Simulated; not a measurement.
NiAs₂O₆:
```
CELL_PARAMETERS angstrom
      4.77289     0.00000     0.00000
     -2.38644     4.13344     0.00000
      0.00000     0.00000     4.42782
ATOMIC_POSITIONS crystal
  Ni 0.00000 0.00000 0.00000
  As 0.33333 0.66667 0.50000
  As 0.66667 0.33333 0.50000
  O  0.36128 0.36128 0.72729
  O  0.63872 0.63872 0.27271
  O  0.63872 0.00000 0.72729
  O  0.36128 0.00000 0.27271
  O  0.00000 0.63872 0.72729
  O  0.00000 0.36128 0.27271
```
The run is spin-polarised; directions of the spins, atom by atom: ↑ 0 0 0 0 0 0 0 0.

Relaxed with r²SCAN. Special points in fractions of this cell's reciprocal vectors: Γ (0.000, 0.000, 0.000); M (0.500, 0.000, 0.000); K (0.333, 0.333, 0.000); A (0.000, 0.000, 0.500); L (0.500, 0.000, 0.500); H (0.333, 0.333, 0.500); H2 (0.333, 0.333, -0.500).

Question: List the band energies nearest the valence-band maximum at these points for r²SCAN in a plane-wave PAW code.

Answer: In eV from the valence-band maximum; about four levels below and three above (degenerate sets whole), none deeper than 8.9 eV; points with the same levels are listed once.

```csv
k,below,above
Γ ↑,-1.18 -1.18 -1.02 -1.02 -0.97,2.77 5.07 7.48
M ↑,-1.19 -0.94 -0.66 -0.36,5.11 5.20 8.38
K ↑,-0.93 -0.93 -0.46 -0.46,5.18 5.18 8.20 8.20
A ↑,-1.04 -1.04 -0.33 -0.33,4.37 5.96 6.84
L ↑,-1.37 -0.94 -0.92 -0.47,4.80 5.18 7.89
H ↑,-1.42 -1.42 -1.03 -1.03 -0.52,4.84 4.84 7.89
Γ ↓,-0.90 -0.42 -0.32 -0.32,2.88 2.94 2.94
M ↓,-1.12 -0.59 -0.44 -0.25,2.96 3.40 5.18
K ↓,-1.33 -0.53 -0.47 -0.47,3.24 3.24 5.32 5.32
A ↓,-0.98 -0.98 -0.63 -0.63 -0.34,3.44 3.44 4.44
L ↓,-1.31 -0.65 -0.57 -0.02,2.69 3.18 4.87
H ↓,-1.41 -1.41 -0.67 -0.67 -0.02,2.91 2.91 5.00 5.00
```

Space group P-31m. The first step of the workflow began from a Materials Project structure, measured or hypothetical; the Crystallography Open Database copy checked does not list it. Its standing as an ambient phase is unchecked. The r²SCAN relaxation kept the symmetry of its start; whether a distortion lowers the energy is not shown. Spin order of the final state: ferromagnetic, which is not the ground state: at this same geometry, three antiferromagnetic orders in doubled cells all came out slightly lower in energy, the lowest with spins alternating along c. Other orbital occupations within this spin state were not tried. No Hubbard U is applied. Scalar-relativistic: spin–orbit coupling is off unless named, which matters more the heavier the elements.

Potentials: the later of the program's two PAW sets.
